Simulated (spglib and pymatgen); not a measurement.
Space group I4/mcm (No. 140); a = b = 9.965 Å, c = 5.098 Å, α = β = γ = 90.00°

| atom | site | symmetry | x | y | z |
|---|---|---|---|---|---|
| Ta | 16k | m.. | 0.0751 | 0.2200 | 0.0000 |
| Ta | 4b | -42m | 0.0000 | 0.5000 | 0.2500 |
| Si | 8h | m.2m | 0.3347 | 0.1653 | 0.0000 |
| Si | 4a | 422 | 0.0000 | 0.0000 | 0.2500 |

Q: Describe the stacking of atomic layers parallel to (001) and the surface mesh of an ideal cut.

A: Surface mesh 9.965 Å × 9.965 Å, angle 90.0°, area 99.30 Å². The stacking repeats (up to a lateral shift) every 2.549 Å. Layers (atoms within 0.1 Å grouped), per mesh:

```csv
layer,height (Å),atoms,gap to next (Å)
1,0.00,Si2 Ta2,1.27
2,1.27,Si4 Ta8,1.27
```

The structure is the DFT-relaxed one (GGA, GGA+U or r2SCAN) of Materials Project entry mp-570287. Analysis: spglib and pymatgen, 0.01 Å.
